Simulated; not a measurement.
Data:

Li3In2:
```cif
data_In6Li9
_chemical_formula_sum 'Li9 In6'
_space_group_name_H-M_alt 'R-3m :H'
_space_group_IT_number 166
_space_group_name_Hall '-R 3 2"'
_cell_length_a 4.77141
_cell_length_b 4.77141
_cell_length_c 14.65950
_cell_angle_alpha 90.000
_cell_angle_beta 90.000
_cell_angle_gamma 120.000
loop_
_atom_site_label
_atom_site_type_symbol
_atom_site_symmetry_multiplicity
_atom_site_Wyckoff_symbol
_atom_site_fract_x
_atom_site_fract_y
_atom_site_fract_z
_atom_site_occupancy
Li1 Li 3 a 0.00000 0.00000 0.00000 1
Li2 Li 6 c 0.00000 0.00000 0.40434 1
In1 In 6 c 0.00000 0.00000 0.20841 1
```
(The calculation used a cell of 5 atoms; values per cell refer to that cell.)

This is the PBE-relaxed structure.

### Question
All from plane-wave PAW PBE, unless another level is named. Estimate the formation energy from the elements (no fitted shifts).

### Answer
-0.31 eV/atom.

### Question
What about the density of states at the Fermi level?

### Answer
0.22 states/eV per atom (mean over ±0.08 eV).

The workflow started from an entry of the Crystallography Open Database (COD). Its standing as an ambient phase is unchecked. The cell was relaxed with PBE under the symmetry of its start; its stability against distortions is not shown here. The references are the lowest solids computed at this level, not always the standard phases. Scalar-relativistic: spin–orbit coupling is off unless named, which matters more the heavier the elements.

Potentials: the later of the program's two PAW sets.
